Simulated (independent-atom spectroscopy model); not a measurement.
## Neutron scattering length density of TlPPt₅

Material: TlPPt₅, density 17.782 g/cm³ (from a DFT-relaxed cell). Calculated from tabulated bound coherent scattering lengths (real part) and cross sections, with absorption scaled as 1/v; nuclear scattering only.

Wavelength 1.798 Å.

| Property | Result |
| --- | --- |
| Scattering length density | 5.48 × 10⁻⁶ Å⁻² |
| Critical q | 0.0166 Å⁻¹ |
| Absorption coefficient | 0.487 cm⁻¹ |
| Incoherent coefficient | 0.00765 cm⁻¹ |
| N × coherent cross section (no crystal structure) | 0.627 cm⁻¹ |
| 1/e length, absorption and incoherent | 20.2 mm |
| X-ray scattering length density at Cu Kα (rₑNΣf₁, Henke) | 115 × 10⁻⁶ Å⁻² |
